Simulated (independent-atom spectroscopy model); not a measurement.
Simulated for a thin foil from relativistic binary-encounter-Bethe cross sections with tabulated yields, Coster-Kronig feeding and branching; no absorption or detector response. Only a fixed set of main lines is modelled (Kα, Kβ; from Sc Lℓ, Lη, Lα, Lβ1-4,6,15, Lγ1-3; from Gd Mα and Mβ, which are rough), and Siegbahn partners within 80 eV are merged at their weighted mean. Lines under 0.5 % are left out. Conditions: 60 keV beam, spectrum up to 20 keV.

Q: Which composition gives this spectrum?

```
energy (keV)  relative intensity
       3.188                 2.3
       3.437                0.74
       3.604                60.0
       3.844                26.0
       3.915                 9.9
       4.101                 7.6
       4.121                 3.9
       4.349                 3.3
       4.529                 1.2
       4.600                 2.0
       4.649               100.0
       5.042                43.7
       5.062                 6.6
       5.143                10.2
       5.212                0.89
       5.384                16.3
       5.792                 7.3
       6.069                 3.9
```

In this model the signal per atom, relative to the largest, is 1.00 for the peak at 3.604, 0.833 for the peak at 4.649.

A. La₄Sb₃
B. La₂Sb
C. LaSb
D. LaSb₂

A: B. Assignments: 3.188 Sb Lℓ, 3.437 Sb Lη, 3.604 Sb Lα1,2, 3.844 Sb Lβ1, 3.915 Sb Lβ3,4, 4.101 Sb Lβ2,15, 4.121 La Lℓ, 4.349 Sb Lγ1, 4.529 La Lη, 4.600 Sb Lγ2,3, 4.649 La Lα1,2, 5.042 La Lβ1, 5.062 La Lβ4, 5.143 La Lβ3, 5.212 La Lβ6, 5.384 La Lβ2,15, 5.792 La Lγ1, 6.069 La Lγ2,3. Intensity over signal per atom gives Sb 60.0/1.00 ≈ 60, La 100.0/0.833 ≈ 120, in the ratio 1 : 2.
